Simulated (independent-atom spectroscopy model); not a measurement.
## Neutron scattering length density of MnGaGe

Material: MnGaGe, density 7.118 g/cm³ (from a DFT-relaxed cell). Computed from tabulated neutron scattering lengths and cross sections; absorption goes as the wavelength, and magnetic scattering is left out.

Wavelength 6 Å.

```
Scattering length density                                : 2.55 × 10⁻⁶ Å⁻²
Critical q                                               : 0.0113 Å⁻¹
Absorption coefficient                                   : 1.32 cm⁻¹
Incoherent coefficient                                   : 0.0161 cm⁻¹
N × coherent cross section (no crystal structure)        : 0.366 cm⁻¹
1/e length, absorption and incoherent                    : 7.47 mm
X-ray scattering length density at Cu Kα (rₑNΣf₁, Henke) : 52.1 × 10⁻⁶ Å⁻²
```
